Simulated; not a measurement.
Input for the program (plane-wave DFT, PAW):

```yaml
crystal:
  lattice:
    - [3.2737500672, 0.0, 0.0]
    - [-1.6368750336, 2.8351507239, 0.0]
    - [0.0, 0.0, 9.3600471926]
  atoms:
    - { symbol: Mg, position: [0.0, 0.0, 0.0] }
    - { symbol: Mg, position: [0.66666667, 0.33333333, 0.7455025409] }
    - { symbol: Mg, position: [0.66666667, 0.33333333, 0.2544974591] }
    - { symbol: Zn, position: [0.0, 0.0, 0.5] }
basis:
  ecutwfc: 500
kpoints:
  mp_grid: { grid: [15, 15, 6] }
hamiltonian:
  xc: r2scan
scf:
  occupations: { method: gaussian, width: 0.1 }
output:
  forces: true
  stress: true
  eigenvalues: true
  populations: true
```

Launched with
```bash
dft run input.yaml --threads 1 --pin off --max-ram 1331MiB --backend cpu --events-out ev --progress --plain --runs-dir out
```

These are results of DFT r2SCAN, scalar-relativistic, plane waves, PAW, not measurements.

Abridged output:

```
Pseudopotentials: kind: paw
Pseudopotential: Mg, paw, valence charge 10, recommended cutoff 500 eV (meta_gga)
Pseudopotential: Zn, paw, valence charge 12, recommended cutoff 500 eV (meta_gga)
Functional definition: r2SCAN
Crystal: 4 atoms, lattice volume = 86.876 Å³
Basis set: ecut = 500 eV, 2165 PW (Γ), exchange–correlation on 96×96×288 points (64 copies of the dense FFT grid, shifted against one another)
Bands: 26, of which v1, the nominal top of the filled ones, is band 21 counted from 1 (20 counted from 0)
Symmetry: 12 space group operations
Space group: P-6m2 (ITA 187), of the structure as read, at distance tolerance 4.4e-5 Å
k-points: 108 of 1350 (time reversal used)
Initial density: superposition of atomic densities (neutral atoms: chi_scale 0, normalization atom), corrected by the library's trained network
Initial wavefunctions: pseudopotential atomic-orbital guess
Functional: x = r2scan, c = r2scan; τ floored in thin density (d = 2e-4 eV/Å³)
SCF iter   1: F=—  HF=-9104.652591 eV  |F-HF|=—  |Δ(HF+E_count)|=         —  Δρ=1.14e-2  dr2=6.19e-2  dr2_τ=1.46e-3  ethr=1.77e-3  ⟨swp⟩=6.2  Hψ=12753  notcnv=0
SCF iter   2: F=—  HF=-9104.656663 eV  |F-HF|=—  |Δ(HF+E_count)|=   4.07e-3  Δρ=2.92e-3  dr2=6.52e-3  dr2_τ=2.52e-4  ethr=1.47e-4  ⟨swp⟩=3.0  Hψ=6410  notcnv=0  defer=70
SCF iter   3: F=—  HF=-9104.655068 eV  |F-HF|=—  |Δ(HF+E_count)|=   1.59e-3  Δρ=2.48e-3  dr2=6.04e-3  dr2_τ=4.45e-5  ethr=1.55e-5  ⟨swp⟩=2.8  Hψ=5335  notcnv=0  defer=70
SCF iter   4: F=—  HF=-9104.654773 eV  |F-HF|=—  |Δ(HF+E_count)|=   2.95e-4  Δρ=6.48e-4  dr2=1.14e-3  dr2_τ=5.71e-6  ethr=1.44e-5  ⟨swp⟩=2.0  Hψ=3363  notcnv=0  defer=70
SCF iter   5: F=—  HF=-9104.654741 eV  |F-HF|=—  |Δ(HF+E_count)|=   3.19e-5  Δρ=2.43e-4  dr2=9.59e-5  dr2_τ=1.26e-7  ethr=2.71e-6  ⟨swp⟩=2.0  Hψ=3699  notcnv=0  defer=70
SCF iter   6: F=—  HF=-9104.654725 eV  |F-HF|=—  |Δ(HF+E_count)|=   1.58e-5  Δρ=5.53e-5  dr2=2.55e-6  dr2_τ=3.11e-8  ethr=2.28e-7  ⟨swp⟩=2.0  Hψ=3193  notcnv=0  defer=69
SCF iter   7: F=—  HF=-9104.654728 eV  |F-HF|=—  |Δ(HF+E_count)|=   3.11e-6  Δρ=2.27e-5  dr2=4.20e-7  dr2_τ=5.24e-9  ethr=6.06e-9  ⟨swp⟩=2.0  Hψ=3807  notcnv=0  defer=69
SCF iter   8: F=-9104.654729 eV  HF=-9104.654729 eV  |F-HF|=3.23e-8  |Δ(HF+E_count)|=   2.74e-7  Δρ=6.71e-6  dr2=5.54e-8  dr2_τ=2.13e-10  ethr=2.38e-10  ⟨swp⟩=8.1  Hψ=14339  notcnv=0
SCF 1 converged in 8 iterations: F = -9104.654729 eV  dr2 = 5.54e-8
SCF converged after 8 iterations
Free energy (F): -9104.654729 eV
Harris-Foulkes:  -9104.654729 eV  (|F-HF|=3.23e-8)
Internal energy: -9104.647011 eV  (E = F + TS)
E sigma→0 (E₀):  -9104.650870 eV
Entropy (-TS):   -0.007718 eV (-1.929 meV/atom)
Fermi energy:    6.228346 eV
--- Per-component energies (eV) ---
  E_band       = -1105.111631
  E_kinetic    = 351.982673
  E_local      = -6634.826248  (includes V_loc(G=0)·N_el)
  E_nonlocal   = 901.851753
  E_hartree    = 2484.180210
  E_xc         = -202.380211
  E_vxc        = -168.105549  (∫ρ·V_xc dr)
  E_paw        = -2735.682864  (= ΣΔE_a)
  E_vpaw       = -535.230226  (= ΣTr[D̂ρ^β])
  E_aug_tail   = -0.000061  (compensation charges beyond the density's cutoff)
  E_vtau       = 10.852110  (kinetic-family band-sum trace: ∫τ·v_τ [+ j·A + Jᵃ·Aᵃ] dr)
  E_ewald      = -3269.511021
  E_core_change = -0.261243  (= ΣΔE_core)
  E_smearing   = -0.007718  (= −TS)
--- Forces (eV/Å), atoms counted from 1 ---
  atom   1  Mg     0.00000000     0.00000000     0.00000000
  atom   2  Mg     0.00000000     0.00000000    -0.65478443
  atom   3  Mg     0.00000000     0.00000000     0.65478443
  atom   4  Zn     0.00000000     0.00000000     0.00000000
--- Stress (GPa, compression-positive) ---
       -3.572253       0.000000       0.000000
        0.000000      -3.572253       0.000000
        0.000000       0.000000       0.433314
  P = ⅓ Tr σ = -2.2371 GPa (-22.371 kbar)
--- Band table (eV; the first three rows and the last of 108) ---
  k-point 0: bands = ["-72.8226", "-72.8226", "-72.7114", "-37.9202", "-37.9172", "-37.9120", "-37.9120", "-37.9119", "-37.9119", "-37.8087", "-37.7992", "-37.7992", "-1.7307", "-1.2787", "-1.1234", "-1.1234", "-1.0121", "-1.0121", "0.0733", "0.4728", "5.0963", "6.3351", "13.9111", "14.6667", "16.2591", "16.2591"]
  k-point 1: bands = ["-72.8226", "-72.8226", "-72.7114", "-37.9202", "-37.9172", "-37.9120", "-37.9120", "-37.9119", "-37.9119", "-37.8087", "-37.7992", "-37.7992", "-1.6907", "-1.2768", "-1.1234", "-1.1234", "-1.0121", "-1.0121", "-0.3035", "0.9561", "4.4317", "7.0864", "12.6583", "15.9449", "16.2818", "16.2818"]
  k-point 2: bands = ["-72.8226", "-72.8226", "-72.7114", "-37.9203", "-37.9171", "-37.9120", "-37.9120", "-37.9119", "-37.9119", "-37.8087", "-37.7992", "-37.7992", "-1.5886", "-1.2680", "-1.1234", "-1.1234", "-1.0121", "-1.0121", "-0.7029", "1.6866", "3.4671", "8.3087", "11.1599", "16.3337", "16.3337", "17.1978"]
  k-point 107: bands = ["-72.8211", "-72.8211", "-72.7100", "-37.9268", "-37.9259", "-37.9256", "-37.9255", "-37.9157", "-37.9143", "-37.8126", "-37.8118", "-37.8078", "-1.1834", "-1.1731", "-1.1050", "-1.0795", "-1.0648", "4.3721", "5.4258", "5.5094", "5.5378", "5.7036", "5.7686", "8.1312", "8.9477", "8.9545"]
--- Löwdin populations: 4 sites ---
  site symbol q [e]
     0     Mg      9.4232
     1     Mg      9.3822
     2     Mg      9.3822
     3     Zn     11.6023
  spilling = 0.052621 (of n_electrons = 42.000000)
```

The run converged.

Timing: the r2SCAN single point behind this (4 atoms in its input) took 19 s on one thread (processor not recorded). The program was a development build.
